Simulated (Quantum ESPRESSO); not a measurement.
# Ti4O6NF: convergence and cost over cutoff and k mesh

Computed values, not a measurement. The program is pw.x of Quantum ESPRESSO 7.5 (plane-wave density functional theory). The cell is made up: 12 atoms on a fluorite lattice, with randomly drawn elements, strain and displacements, not relaxed. PseudoDojo standard norm-conserving files (v0.5 for PBE, v0.4.1 for LDA and PBEsol) set the functional; there is no spin polarisation, spin-orbit coupling or dispersion term, and the masses in the input are unused placeholders.

Input of the run in row 4:

```
&control calculation='scf', pseudo_dir='./dojo.nc.sr.pbe.v0_5.standard.upf', outdir='./o', disk_io='low', tprnfor=.true., tstress=.true. /
&system ibrav=0, nat=12, ntyp=4, nbnd=54, ecutwfc=84.00895049, nosym=.true., tot_charge=0,
 occupations='smearing', smearing='fd', degauss=0.0018374661
/
&electrons conv_thr=7.350e-09, electron_maxstep=60, /
ATOMIC_SPECIES
F 1.0 F.upf
N 1.0 N.upf
O 1.0 O.upf
Ti 1.0 Ti.upf
CELL_PARAMETERS angstrom
4.8229 0.0093 -0.0133
0.0093 4.8098 0.036
-0.0133 0.036 4.6917
ATOMIC_POSITIONS angstrom
Ti 0.0305 0.0282 -0.028
Ti 0.018 2.3516 2.2584
Ti 2.4126 0.0622 2.4005
Ti 2.4681 2.3587 0.0325
O 1.1959 1.1839 1.1514
N 1.2107 1.263 3.4965
F 1.2072 3.5485 1.2802
O 1.1905 3.6561 3.527
O 3.7202 1.1669 1.1311
O 3.6741 1.1692 3.5298
O 3.5852 3.697 1.2
O 3.6037 3.6677 3.5701
K_POINTS automatic
5 5 5 1 1 1
```

The same cell was run at these settings. Meshes are shifted by half a step, and differences are from the last row, which is itself not exact.

```
cutoff (eV)     k mesh  k points solved  threshold (eV)  free energy less the last row's (eV)  pressure (GPa)  largest stress difference (GPa)  largest force difference (eV/Å)  iterations  wall time (s)  k-point pools          processor
        800  2 x 2 x 2                4           1e-04                                 1.230           -4.09                            18.99                            0.164          16             30              4  Intel Xeon, older
       1143  1 x 1 x 1                1           1e-07                                -1.661           13.09                             3.47                            1.364          28             49              4  Intel Xeon, older
        673  5 x 5 x 5               63           1e-07                                 7.558          -41.69                            56.66                            0.328          20            233              4  Intel Xeon, older
       1143  5 x 5 x 5               63           1e-07                                 0.001           14.67                             0.06                            0.006          22            396              4  Intel Xeon, older
       1437  7 x 7 x 7              172           1e-07                                 0.000           14.71                             0.00                            0.000          21           1238              4  Intel Xeon, older
```

Each pool is one process. Wall times include start-up and a band step at six k points, which weighs most on the coarsest meshes. The runs were on shared virtual cores whose load varied, so times are rough.